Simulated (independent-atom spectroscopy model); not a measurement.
# Microprobe k-ratios of Li₇Ge₂

Material: Li₇Ge₂, density 2.423 g/cm³ (from a DFT-relaxed cell). Simulated microprobe data: single-scattering Monte Carlo (8000 tracks, Dirac elastic cross sections, Joy-Luo stopping), k-ratios against notional pure-element standards, absorption on the way out, no fluorescence or Coster-Kronig feeding. H to Be give no line.

Input settings:

```yaml
task: "epma"
elements: ["Li", "Ge"]
counts: [7, 2]
density: 2.423   # g/cm^3
beam_energy: 5.0   # keV
take_off_angle: 40   # deg
```

Beam 5 keV at normal incidence, take-off angle 40°.

```
 line  mass share (%)  k-ratio  k / mass fraction  escaping fraction  mean depth (nm)
Ge Lα            74.9    0.667               0.89               0.96              110
```

Run: 0.17 s of CPU time on 1 thread of Intel(R) Xeon(R) Processor @ 2.60GHz (shared host), peak memory 0.87 GiB. The time includes the standards where they had not yet been cached.
